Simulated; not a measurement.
hypothetical PtSe2 (2H-MoS2 type, space group P6_3/mmc)

```
PtSe2
1.0
    3.57086     0.00000     0.00000
   -1.78543     3.09246     0.00000
    0.00000     0.00000    10.96663
Pt Se
2 4
Direct
  0.33333   0.66667   0.75000
  0.66667   0.33333   0.25000
  0.33333   0.66667   0.11121
  0.66667   0.33333   0.61121
  0.66667   0.33333   0.88879
  0.33333   0.66667   0.38879
```

The slice is a (0001) plane (indices of the conventional cell) through the point (0.333, 0.667, 0.111) (fractional), spanned by u = [110] and v = [1 -1 0] in vectors of this cell: u (3.57 Å) and v (6.18 Å, at 90° to u). It covers one period; positions are fractions (u, v).

All values below come from PBE-D3(BJ) (plane waves to 420 eV, PAW, scalar-relativistic). k mesh 15×15×5. Inside the PAW spheres the values are not all-electron values, and peaks at nuclei hang on which shells count as valence. PtSe2 is run without spin polarisation. PtSe2 was placed on the 2H-MoS2 prototype; in this space group it isn't among the measured cells at hand, so it is a hypothetical phase, unless it forms under other conditions; the measured ambient cells at hand have space group No. 164. PtSe2 was relaxed with its symmetry unable to fall. Spin-orbit coupling is left out, though Pt is heavy.

Sketch the valence electron density on this plane as a map.


```
|99887755333322111111223333557788|
|77775544332222111111222233445577|
|55554433332222111111222233334455|
|33333333222211111111112222333333|
|33222222221111111111111122222222|
|22111111111111111111111111111111|
|11111111111111112211111111111111|
|00000000111122222222221111000000|
|00000011112222333333222211110000|
|00000011223333334433333322110000|
|00001122333344555555443333221100|
|00111122334455777777554433221111|
|11112222335577889988775533222211|
|11112233445577999999775544332211|
|11112233335577889988775533332211|
|11112222334455777777554433222211|
|11112222333344555555443333222211|
|11111122223333333333333322221111|
|11111111222222223322222222111111|
|11111111111111112211111111111111|
|22111111111111111111111111111111|
|22222211110000000000000011112222|
|33332222111100000000001111222233|
|44333333221100000000001122333333|
|55554433332211000000112233334455|
|77775544332211110011112233445577|
|99887755332222111111222233557788|
|99997755443322111111223344557799|
```
Scale: ten equal steps from -1.37 (start of '0') to 1.66 (end of '9'), in the order '0123456789'. Values: log₁₀ of the valence density in e/Å³. The map has 16 points along u (two characters each, u = 0 at the left) and 28 along v (v = 0 in the bottom row). The scale is logarithmic, as a density can span decades between atoms and voids.
